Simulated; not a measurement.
Relaxed-ion elastic tensor of Sc (dhcp (α-La type), space group No. 194) in GPa (Voigt order), PBEsol in a plane-wave PAW code; density 3.17 g/cm³, 23.57 Å³ per atom.

```csv
,1,2,3,4,5,6
1,93.1,40.3,31.4,0.0,0.0,0.0
2,40.3,93.1,31.4,0.0,0.0,0.0
3,31.4,31.4,104,0.0,0.0,0.0
4,0.0,0.0,0.0,26.5,0.0,0.0
5,0.0,0.0,0.0,0.0,26.5,0.0
6,0.0,0.0,0.0,0.0,0.0,26.4
```

Question: Is the crystal mechanically stable?

Answer: Yes: the smallest eigenvalue of C is 26.4 GPa.

Question: Work out the Voigt, Reuss and Hill averages.

Answer: K_V = 55.2, K_R = 55.2, K_H = 55.2; G_V = 28.4, G_R = 28.0, G_H = 28.2 GPa.

Question: Give Young's modulus, Poisson's ratio, Pugh's ratio and the universal anisotropy index.

Answer: E = 9KG/(3K + G) = 72.2 GPa; ν = 0.28; K/G = 1.96 (ductile by the Pugh limit of 1.75); A_U = 5G_V/G_R + K_V/K_R − 6 = 0.08.

Question: Estimate the sound speeds and the Debye temperature.

Answer: v_l = √((K + 4G/3)/ρ) = 5410 m/s, v_t = √(G/ρ) = 2980 m/s, mean 3320 m/s; Θ = (h/k)(3n/4πV)^(1/3) v_m = 345 K.

Question: How much does each axis shrink under pressure?

Answer: Linear compressibilities β_i = Σ_j S_ij (j = 1 to 3): x 6.1, y 6.1, z 5.9 per TPa.

Space group P6_3/mmc (dhcp (α-La type)). The start of the workflow was typed in or built on a structure type. Its sites differ from those of the usual phase in this space group: another stacking or structure type. The PBEsol relaxation kept the symmetry of its start; of distortions, only those at the zone centre were tested. The run is not spin-polarised. As this level gives no gap, shear constants depend on the k-mesh and smearing (Fermi–Dirac, 0.1 eV here).

Potentials: the earlier of the program's two PAW sets. The files were generated under PBE; for other functionals the program regenerates the frozen cores, and for LDA and PBEsol the local potential too.
